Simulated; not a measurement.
SiRu (CsCl type), relaxed with LDA (plane waves, PAW): a = 2.8932 Å, b = 2.8932 Å, c = 2.8932 Å, α = 90.00°, β = 90.00°, γ = 90.00°.

```
Item                  Result
--------------------  ------
ΔH_f (eV/atom)         -0.71
B₀ by P(V) fit (GPa)     288
```

The same phase is relaxed and computed with r²SCAN in the same code. What are the cell and these values now?

a = b = c = 2.914 Å, α = β = γ = 90.00°.

- ΔH_f (eV/atom): -0.65
- B₀ by P(V) fit (GPa): 281

Standing as an ambient phase not checked: SiRu, CsCl type. All cells were relaxed under the symmetry of their starts (and spin orders); stability against distortions was not tested throughout. Rows with no word on spin ran without spin polarisation. Scalar-relativistic: spin–orbit coupling is off unless named, which matters more the heavier the elements.

Potentials: the earlier of the program's two PAW sets. The files were generated under PBE; for other functionals the program regenerates the frozen cores, and for LDA and PBEsol the local potential too.

The program is a plane-wave DFT code.

Formation energies count from the lowest solids of the elements computed at the same level, not from gases.
